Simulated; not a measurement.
ZrO₂ (P4_2/nmc), relaxed and computed with several functionals (plane waves, PAW).

```csv
functional,a (Å),c (Å),V (Å³/atom),gap (eV),B₀ by P(V) fit (GPa)
r²SCAN,3.601,5.230,11.30,4.60,179
PBE,3.621,5.284,11.55,4.04,154
PBEsol,3.584,5.179,11.09,4.00,181
HSE06,3.588,5.201,11.16,5.74,178
```

Not the usual ambient phase: ZrO2, P4_2/nmc (Zr on 2a, O on 4d). All cells were relaxed under the symmetry of their starts (and spin orders); stability against distortions was not tested throughout. Named crystals with no word on spin ran without spin polarisation. Scalar-relativistic: spin–orbit coupling is off unless named, which matters more the heavier the elements.

Potentials: the earlier of the program's two PAW sets. The files were generated under PBE; for other functionals the program regenerates the frozen cores, and for LDA and PBEsol the local potential too.

The program is a plane-wave DFT code.
